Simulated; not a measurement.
GaS:
```yaml
crystal:
  lattice:
    - [3.59435, 0.00000, 0.00000]
    - [-1.79718, 3.11280, 0.00000]
    - [0.00000, 0.00000, 16.12540]
  atoms:
    - { symbol: Ga, position: [0.33333, 0.66667, 0.32578] }
    - { symbol: Ga, position: [0.66667, 0.33333, 0.67422] }
    - { symbol: Ga, position: [0.66667, 0.33333, 0.82578] }
    - { symbol: Ga, position: [0.33333, 0.66667, 0.17422] }
    - { symbol: S, position: [0.33333, 0.66667, 0.89193] }
    - { symbol: S, position: [0.66667, 0.33333, 0.10807] }
    - { symbol: S, position: [0.66667, 0.33333, 0.39193] }
    - { symbol: S, position: [0.33333, 0.66667, 0.60807] }
```

Relaxed with r²SCAN. Special points in fractions of this cell's reciprocal vectors: Γ (0.000, 0.000, 0.000); M (0.500, 0.000, 0.000); K (0.333, 0.333, 0.000); A (0.000, 0.000, 0.500); L (0.500, 0.000, 0.500); H (0.333, 0.333, 0.500).

Task: List the band energies nearest the valence-band maximum at these points for plane-wave PAW r²SCAN.

Result: In eV from the valence-band maximum; about four levels below and three above (degenerate sets whole), none deeper than 8.9 eV; points with the same levels are listed once.

```tsv
k	below	above
Γ	-1.38 -1.38 -1.07 0.00	2.36 2.86 3.54
M	-2.59 -2.29 -1.94 -1.62	2.12 2.41 2.46
K	-2.21 -2.21 -1.93 -1.93	2.33 2.67 3.87 3.87
A	-1.40 -1.40 -1.40 -1.40 -0.53 -0.53	2.65 2.65 3.59 3.59
L	-2.44 -2.44 -1.78 -1.78	2.28 2.28 2.65 2.65
H	-2.30 -2.30 -1.86 -1.86	2.49 2.49 3.81 3.81
```

Space group P6_3/mmc. The r²SCAN relaxation kept the symmetry of its start. A crystal of weakly bound layers computed without a dispersion correction: the cell and the soft elastic constants depend strongly on that. Spin–orbit coupling is left out wherever it is not named.

Potentials: the later of the program's two PAW sets.
